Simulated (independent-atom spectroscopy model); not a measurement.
X-ray reflectivity of MoSe₂ / GaN

Model calculation of the specular X-ray reflectivity by Parratt recursion with Névot-Croce roughness and Henke factors; no beam divergence or background; θ is the grazing angle of incidence, not 2θ. Photon energy 8047.8 eV; layers from the top.

```tsv
layer	density (g/cm³)	thickness (nm)	roughness of its top (nm)
MoSe₂	6.2	14.9	0.74
GaN	6.15	substrate	0.18
```

```csv
θ (°),log₁₀ R
0.1,-0.01
0.15,-0.02
0.2,-0.03
0.25,-0.05
0.3,-0.08
0.35,-0.63
0.4,-1.09
0.45,-1.46
0.5,-1.79
0.55,-2.02
0.6,-2.20
0.65,-2.37
0.7,-2.58
0.75,-2.79
0.8,-2.95
0.85,-3.07
0.9,-3.19
0.95,-3.35
1,-3.53
1.05,-3.70
1.1,-3.81
1.15,-3.89
1.2,-4.01
1.25,-4.18
1.3,-4.37
1.35,-4.52
1.4,-4.59
1.45,-4.65
1.5,-4.78
1.55,-4.98
1.6,-5.21
1.65,-5.33
1.7,-5.35
1.75,-5.40
1.8,-5.55
1.85,-5.81
1.9,-6.11
1.95,-6.18
2,-6.11
2.05,-6.14
2.1,-6.32
2.15,-6.71
2.2,-7.18
2.25,-7.06
2.3,-6.84
2.35,-6.85
2.4,-7.08
2.45,-7.66
2.5,-8.96
2.55,-7.81
2.6,-7.48
2.65,-7.48
2.7,-7.73
2.75,-8.33
2.8,-8.80
2.85,-8.20
2.9,-7.97
2.95,-7.99
3,-8.19
3.05,-8.49
```

The reflectivity stays below one half from 0.35° on. Away from its ends the grid shows 4 minima deeper than 0.02 in log₁₀ R, and log₁₀ R is -8.5 at 3.05°.
